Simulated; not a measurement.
Input:

NaZnSb:
```
NaZnSb
1.0
    4.47092     0.00000     0.00000
    0.00000     4.47092     0.00000
    0.00000     0.00000     7.50007
Na Zn Sb
2 2 2
Cartesian
  0.00000   2.23546   2.56963
  2.23546   0.00000   4.93044
  2.23546   2.23546   0.00000
  0.00000   0.00000   0.00000
  2.23546   0.00000   1.67366
  0.00000   2.23546   5.82641
```

This is the PBE-relaxed structure. Cartesian axes are those of the cell as given.

Task: All from PBE (plane waves, PAW), unless another level is named. Give the Poisson's ratio.

Result: 0.32.

Task: And the elastic constants (relaxed ions, GPa)?

Result: C11 = 59.8, C12 = 20.1, C13 = 17.3, C33 = 46.9, C44 = 10.4, C66 = 6.7.

Space group P4/nmm. The workflow started from a Materials Project entry (that database holds measured and hypothetical structures alike); the Crystallography Open Database files this formula in space group No. 129, but the cells were not matched. Its standing as an ambient phase is unchecked. The PBE relaxation kept the symmetry of its start; of distortions, only those at the zone centre were tested. As this level gives no gap, shear constants depend on the k-mesh and smearing (Fermi–Dirac, 0.1 eV here). Scalar-relativistic: spin–orbit coupling is off unless named, which matters more the heavier the elements.

Potentials: the later of the program's two PAW sets.
